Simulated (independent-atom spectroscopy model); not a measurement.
# X-ray reflectivity of LiF / Si

Model calculation of the specular X-ray reflectivity by Parratt recursion with Névot-Croce roughness and Henke factors; no beam divergence or background; θ is the grazing angle of incidence, not 2θ. Photon energy 8047.8 eV; layers from the top.

```csv
layer,density (g/cm³),thickness (nm),roughness of its top (nm)
LiF,2.47,21.7,0.29
Si,2.33,substrate,0.52
```

```tsv
θ (°)	log₁₀ R
0.1	0.00
0.15	0.00
0.2	-0.01
0.25	-0.97
0.3	-1.41
0.35	-1.81
0.4	-2.14
0.45	-2.33
0.5	-2.53
0.55	-2.77
0.6	-2.93
0.65	-3.04
0.7	-3.19
0.75	-3.36
0.8	-3.47
0.85	-3.55
0.9	-3.67
0.95	-3.81
1	-3.89
1.05	-3.96
1.1	-4.06
1.15	-4.18
1.2	-4.25
1.25	-4.30
1.3	-4.39
1.35	-4.50
1.4	-4.56
1.45	-4.60
1.5	-4.69
1.55	-4.78
1.6	-4.84
1.65	-4.88
1.7	-4.95
1.75	-5.04
1.8	-5.09
1.85	-5.13
1.9	-5.20
1.95	-5.28
2	-5.33
2.05	-5.37
```

The reflectivity stays below one half from 0.25° on. Away from its ends the grid shows no minima deeper than 0.02 in log₁₀ R, and log₁₀ R is -5.4 at 2.05°.
